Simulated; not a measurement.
The relaxed structure here is a generated cell of SnO2: the first start was made by a random draw of sites in a space group, and the end was not matched to a known phase here, so it may be hypothetical. Known forms of SnO2 include space group No. 136.

A relaxed structure of SnO$_{2}$. Space group I4/mmm (No. 139). The numbers are results of PBEsol (plane waves to 420 eV, PAW, scalar-relativistic), not measurements.

```xyz
3
Lattice="-1.6290 1.6290 3.0952 1.6290 -1.6290 3.0952 1.6290 1.6290 -3.0952" Properties=species:S:1:pos:R:3 pbc="T T T"
O      0.0000     0.0000     1.0596
O      0.0000     0.0000     5.1307
Sn     0.0000     0.0000     3.0952
```

```json
{
 "volume_per_atom": "10.95 Å³",
 "band_gap": "no gap (metallic)",
 "Density of states at the Fermi level": "about 0.28 states/eV/atom (0.05 eV Fermi–Dirac broadening, 20×20×20 k-mesh)",
 "shortest_distances": "O–Sn 2.04 Å; O–O 2.12 Å; Sn–Sn 3.26 Å",
 "k-mesh": "20×20×20"
}
```

Band energies at high-symmetry points (eV from the Fermi level; labels of this space group; no spin-orbit coupling), from −5 eV up to 4.4 eV:

| point | energies |
|---|---|
| Γ | -4.36 -2.86 -2.85 -2.60 -2.60 -1.48 -1.48 |
| X | -4.19 -3.26 -1.88 -0.02 1.11 4.35 |
| P | -4.19 -1.12 -1.12 2.99 |
| N | -2.58 -2.27 -1.67 -0.69 2.98 3.33 |
| M | -4.42 -4.42 -1.34 -0.03 -0.03 2.18 |
| S | -3.81 -3.24 -2.89 -0.89 -0.38 1.78 |
| S0 | -3.81 -3.24 -2.89 -0.89 -0.38 1.78 |
| R | -3.81 -2.04 -1.50 -0.03 1.99 3.71 |

The run was not spin-polarised, so magnetic states were not tried.

The run could not lose the symmetry of its start, so the end can be a saddle point.
